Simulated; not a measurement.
**MoS2, one structure, two calculations**

Cell: an entry of the Crystallography Open Database (COD) whose atoms were relaxed with PBE, the cell held.

Space group P6_3/mmc (No. 194); a = 3.1690, c = 12.3240 Å, γ = 120.00°.

```csv
site,Wyckoff,site symmetry,x,y,z
Mo,2c,-6m2,0.3333,0.6667,0.2500
S,4f,3m.,0.3333,0.6667,0.6233
```

One atom of each set is listed.

First run. Computed with an electronic-structure code: DFT, PBE, plane waves and PAW, scalar-relativistic, collinear spin, 420 eV cutoff, Γ-centred 11×11×3 k-points, Fermi–Dirac smearing 0.02 eV. Start moments as typed (μB): 2 on each Mo, none on the rest.

| site | V_zz (10²¹ V/m²) | η |
| --- | --- | --- |
| Mo | -7.62 | 0.00 |
| S | -5.30 | 0.00 |

Second run. The same atoms and settings, except that the functional is LDA.

(1) Given the first result, estimate the second.

Results:

(1) 

```json
{"site": "Mo", "V_zz": "-7.73", "η": "0.00", "change of V_zz": "-0.11"}
{"site": "S", "V_zz": "-5.32", "η": "0.00", "change of V_zz": "-0.02"}
```

The largest change of V_zz is on Mo, from -7.62 to -7.73. In per cent, |V_zz| changes by +1 on Mo, 0 on S (all sites that start above 0.5).

Without spin–orbit coupling (the program notes it for Mo) the gradients can shift by some per cent, and by up to a factor of two, as the program warns. The start moments die out, and the run ends without spin.
For the second run: At this cell the LDA pressure is -5 GPa, so with LDA the cell would shrink if it were relaxed. The largest force is 0.4 eV/Å, so the atoms aren't at the calculated equilibrium and relaxing them would move these values.

Of two timed runs behind this (inputs of 6 atoms), the shorter took 3.5 s of wall time and the longer 6.4 s, on 4 threads of AMD EPYC 9R45 (Zen 5). Launch command: `dft run input.yaml --threads 4 --pin off --max-ram 10240MiB --backend cpu --events-out ev --progress --plain --runs-dir out`. The hosts were shared, so the times are rough. The program was a development build.
